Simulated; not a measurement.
Relaxing RaPd2 in the AlB2-type structure

The computed numbers are results of PBEsol, scalar-relativistic (no spin polarisation) in a plane-wave PAW code at 600 eV, Γ-centred 8×8×8 mesh, 0.05 eV Gaussian smearing. The datasets are the program's generated set soft_2.

The cell came from substitution into a structure type; no database entry of this phase was matched, which doesn't show that none exists.

The first cell:

```cif
data_structure
_symmetry_space_group_name_H-M 'P 1'
_symmetry_Int_Tables_number 1
_cell_length_a 4.6637
_cell_length_b 4.6637
_cell_length_c 5.0497
_cell_angle_alpha 90.000
_cell_angle_beta 90.000
_cell_angle_gamma 120.000
_cell_volume 95.12
loop_
_atom_site_label
_atom_site_type_symbol
_atom_site_fract_x
_atom_site_fract_y
_atom_site_fract_z
_atom_site_occupancy
Ra1 Ra 0.00000 0.00000 0.00000 1
Pd1 Pd 0.33333 0.66667 0.50000 1
Pd2 Pd 0.66667 0.33333 0.50000 1
```

The first steps of the search for zero pressure:

```tsv
run	level	k-mesh	kind	V (Å³/atom)	P (GPa)	gap on the mesh (eV)
1	PBEsol	6×6×4	fixed cell	31.71	-7.6	metal
2	PBEsol	6×6×4	shape and atoms relaxed, volume fixed	31.71	-7.6	metal
```

(1) At which volume does PBEsol reach zero pressure?

Answer:

(1) 25.96 Å³/atom, about 18.1 % under the start.

The steps that followed:

```tsv
run	level	k-mesh	kind	V (Å³/atom)	P (GPa)	E − E(final) (meV/atom)	gap on the mesh (eV)
3	PBEsol	6×6×4	shape and atoms relaxed, volume fixed	30.12	-6.2	–	metal
4	PBEsol	6×6×4	shape and atoms relaxed, volume fixed	28.61	-4.5	–	metal
5	PBEsol	6×6×4	shape and atoms relaxed, volume fixed	27.18	-2.3	–	metal
6	PBEsol	6×6×4	shape and atoms relaxed, volume fixed	26.06	0.0	–	metal
7	PBEsol	8×8×8	shape and atoms relaxed, volume fixed	26.06	-0.2	0.1	metal
8	PBEsol	8×8×8	shape and atoms relaxed, volume fixed	25.96	0.0	0.0	metal
```

The final structure (symmetry read at 0.01 Å). The structure is hexagonal, space group P6/mmm (No. 191). Conventional cell: a = 4.463 Å, b = 4.463 Å, c = 4.514 Å, α = 90.00°, β = 90.00°, γ = 120.00°. Ra (site symmetry 6/mmm) has 12 Pd at 3.43 Å as nearest neighbours. Around Pd (site symmetry -6m2) lie 3 Pd at 2.58 Å. (Neighbours are counted to 15 % beyond the shortest distance.)

```csv
atom,site,symmetry,x,y,z
Ra,1a,6/mmm,0.0000,0.0000,0.0000
Pd,2d,-6m2,0.3333,0.6667,0.5000
```

At the final geometry the gap, band path included, is zero (metallic). The equation of state gives B0 = 57 GPa and B0′ = 2.8. Against the elements' standard states, run alike and uncorrected, the formation energy is -0.33 eV/atom. The runs in the table took roughly 7 core-minutes.

These numbers lack spin–orbit coupling.
